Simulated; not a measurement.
**Energy landscape near a PtRh3 structure**

These are results of DFT PBEsol, scalar-relativistic, plane waves, PAW, not measurements.

Settings: cutoff 420 eV, Γ-centred mesh 12×12×12 on the computed 4-atom cell, Gaussian smearing of 0.10 eV; no spin polarisation.

Reference cell:

```
Rh Pt
1.0
     3.84048    0.00000    0.00000
     0.00000    3.84048    0.00000
     0.00000    0.00000    3.84048
Rh Pt
3 1
Direct
  0.50000 0.00000 0.00000
  0.00000 0.50000 0.00000
  0.00000 0.00000 0.50000
  0.50000 0.50000 0.50000
```

Each variant moves atoms of this cell by the vectors given, if any (Å), and then applies a symmetric strain (tensor components, Cartesian axes). The reference cell isn't relaxed at this level. Energies are per atom at zero smearing, counted from the lowest variant. Pressure is positive in compression.

1. strain (xx yy zz yz xz xy, %) 4.30 4.30 4.30 0.00 0.00 0.00
2. strain (xx yy zz yz xz xy, %) 4.08 4.08 4.08 0.00 0.00 0.00
3. strain (xx yy zz yz xz xy, %) -1.93 -1.93 -1.93 0.00 0.00 0.00
4. strain (xx yy zz yz xz xy, %) 4.63 4.63 4.63 0.00 0.00 0.00

```csv
result,ΔE (meV/atom),P (GPa)
A,0.0,12.27
B,246.4,-30.50
C,199.0,-28.58
D,217.8,-29.38
```

(1) Which variant gave which result?

Spin–orbit coupling is left out, which can shift energies with elements as heavy as these.

Results:

(1) A is 3, B is 4, C is 2, D is 1. The pressure falls as the cell grows: from the smallest volume to the largest the variants are 3, 2, 1, 4.

Timing: 4 timed runs behind this (PBEsol single point; inputs of 4 atoms) took 9.4 to 11 s of wall time each, on one thread (processor not recorded). The program was a development build.
